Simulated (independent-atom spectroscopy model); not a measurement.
SrBi₂O₆: neutron scattering length density

Material: SrBi₂O₆, density 7.037 g/cm³ (from a cell in the Crystallography Open Database). Calculated from tabulated bound coherent scattering lengths (real part) and cross sections, with absorption scaled as 1/v; nuclear scattering only.

Wavelength 6 Å.

```
Scattering length density                                : 4.15 × 10⁻⁶ Å⁻²
Critical q                                               : 0.0144 Å⁻¹
Absorption coefficient                                   : 0.0317 cm⁻¹
Incoherent coefficient                                   : 0.000541 cm⁻¹
N × coherent cross section (no crystal structure)        : 0.351 cm⁻¹
1/e length, absorption and incoherent                    : 310 mm
X-ray scattering length density at Cu Kα (rₑNΣf₁, Henke) : 48.5 × 10⁻⁶ Å⁻²
```
